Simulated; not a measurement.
Starting cell, Ge (diamond):

```
CELL_PARAMETERS angstrom
      0.00000     5.62196     5.62196
      2.81098     2.81098     5.62196
      2.81098     2.81098     0.00000
ATOMIC_POSITIONS crystal
  Ge 0.00000 0.00000 0.00000
  Ge 0.50000 0.00000 0.00000
  Ge 0.00000 0.25000 0.25000
  Ge 0.50000 0.25000 0.25000
```

The atoms are displaced by Q × the pattern below (from a DFPT mode at X = (0.5, 0.5, 0.0), largest move 1; Q in Å), at fixed cell. It is one choice among 2 degenerate patterns. (q is in reciprocal vectors of the primitive cell; the cell shown is doubled to hold the pattern.)

| atom | x | y | z |
|---|---|---|---|
| Ge1 | 0.000 | 1.000 | 0.000 |
| Ge2 | 0.000 | -1.000 | 0.000 |
| Ge3 | 1.000 | 0.000 | 0.000 |
| Ge4 | -1.000 | 0.000 | 0.000 |

The numbers are results of LDA (plane waves to 420 eV, PAW, scalar-relativistic), not measurements. k mesh 10×10×10 (Γ-centred), Fermi-Dirac smearing 0.05 eV. Energies are smeared free energies. With partly filled bands, energies and forces of such displacements shift with the k mesh and the smearing. Ge was relaxed with its symmetry unable to fall. The relaxation of Ge began in C2/m and ended in this group. The zero of ΔE is the undisplaced structure.

```
Q (Å)   ΔE (meV/cell)
------  -------------
-0.100           28.6
-0.067           12.7
-0.033            3.2
0.000             0.0
0.033             3.2
0.067            12.7
0.100            28.6
```

Problem. Which DFPT wavenumber at X = (0.5, 0.5, 0.0) belongs to this mode?
A) 74 cm⁻¹
B) 267 cm⁻¹
C) 235 cm⁻¹

Solution. A, 74 cm⁻¹. The curvature of the scan gives 73 cm⁻¹

(A displaced cell: forces are minus the slopes of the energy, force constants its curvatures, and phonons follow from these.)
